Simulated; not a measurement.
With plane-wave PAW PBE+D3(BJ), SiO2 in the hexagonal phase (P6_3/mmc; Si on 2c, O on 4f) relaxes to a = 2.613 Å, c = 9.879 Å. Si has 6 nearest neighbours from 1.86 Å (trigonal prismatic); O has 3 nearest neighbours from 1.86 Å (trigonal pyramidal). Its formation energy from the elements is -1.73 eV/atom, with no fitted shifts.

It is gapped at this level: 3.13 eV (indirect). The screened hybrid HSE06 puts the gap at 4.91 eV. The electron mass is 0.32, 0.32, 0.83 mₑ (principal values).

Perturbation theory gives ε∞ = 3.89 (xx = yy), 2.67 (zz). Born charges are Si +3.11, O -1.55 e. The phonon dispersion is unstable, down to 272i cm⁻¹. Without the LO–TO term the highest mode at Γ lies at 889 cm⁻¹. Bader charges are Si +3.10, O -1.55 e.

The cell is a constructed one: a structure type filled with these elements; the Crystallography Open Database files this formula in space group No. 194, but the cells were not matched. It is not the phase usual at ambient conditions (space group No. 92, 152, 154). Symmetry was held in the PBE+D3(BJ) relaxation. The volume moved by 33 % from the start of the relaxation. The references are the lowest solids computed at this level, not always the standard phases (solids in place of the gases).

Potentials: the later of the program's two PAW sets.
